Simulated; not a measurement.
Ag:
```yaml
crystal:
  lattice:
    - [2.84091, 0.00000, 0.00000]
    - [-1.42045, 2.46030, 0.00000]
    - [0.00000, 0.00000, 2.78115]
  atoms:
    - { symbol: Ag, position: [0.00000, 0.00000, 0.00000] }
```

Relaxed with PBE. Special points in fractions of this cell's reciprocal vectors: Γ (0.000, 0.000, 0.000); M (0.500, 0.000, 0.000); K (0.333, 0.333, 0.000); A (0.000, 0.000, 0.500); L (0.500, 0.000, 0.500); H (0.333, 0.333, 0.500).

Task: List the band energies nearest the Fermi level at these points for plane-wave PAW PBE.

Result: In eV from the Fermi level; about four levels below and three above (degenerate sets whole), none deeper than 8.9 eV; … stands for higher levels left out; points with the same levels are listed once.

```
k                          below   above
-  -----------------------------  ------
Γ        -4.52 -4.52 -2.91 -2.91       …
M        -3.96 -3.14 -2.65 -0.08       …
K        -4.61 -4.61 -3.64 -3.64       …
A  -4.35 -4.35 -3.71 -3.71 -1.01       …
L        -5.60 -4.09 -2.59 -2.31  4.08 …
H  -5.15 -5.15 -4.15 -4.15 -2.48  6.72 …
```

Space group P6/mmm (simple hexagonal). The start of the workflow was typed in or built on a structure type; neither database checked (COD, Materials Project) lists it. It is not the phase usual at ambient conditions (space group No. 225). The PBE relaxation kept the symmetry of its start; whether a distortion lowers the energy is not shown. No spin polarisation was allowed. Spin–orbit coupling is left out wherever it is not named.

Potentials: the later of the program's two PAW sets.
